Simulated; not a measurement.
Input:

YTaN3:
```
YTaN3
1.0
    4.01437     0.00000     0.00000
    0.00000     4.01437     0.00000
    0.00000     0.00000     4.01437
Y Ta N
1 1 3
Cartesian
  0.00000   0.00000   0.00000
  2.00719   2.00719   2.00719
  2.00719   2.00719   0.00000
  2.00719   0.00000   2.00719
  0.00000   2.00719   2.00719
```

This is the PBEsol-relaxed structure.

Task: All from DFT-PBEsol with PAW potentials, unless another level is named. Estimate the Debye temperature from the elastic constants.

Result: 487 K.

Task: Give the highest zone-centre frequency.

Result: 733 cm⁻¹.

Space group Pm-3m (cubic perovskite). The start of the workflow was typed in or built on a structure type; neither database checked (COD, Materials Project) lists it. Whether it is the stable phase at ambient conditions was not checked. Symmetry was held in the PBEsol relaxation. At this level the phase is dynamically unstable (imaginary phonons). No spin polarisation was allowed. With an odd number of electrons in the cell and no spin polarisation, the count alone makes it a metal. As this level gives no gap, shear constants depend on the k-mesh and smearing (Fermi–Dirac, 0.1 eV here). As this level gives no gap, phonon frequencies hold no LO–TO term and depend on the k-mesh and smearing (Fermi–Dirac, 0.1 eV here). Scalar-relativistic: spin–orbit coupling is off unless named, which matters more the heavier the elements.

Potentials: the earlier of the program's two PAW sets. The files were generated under PBE; for other functionals the program regenerates the frozen cores, and for LDA and PBEsol the local potential too.
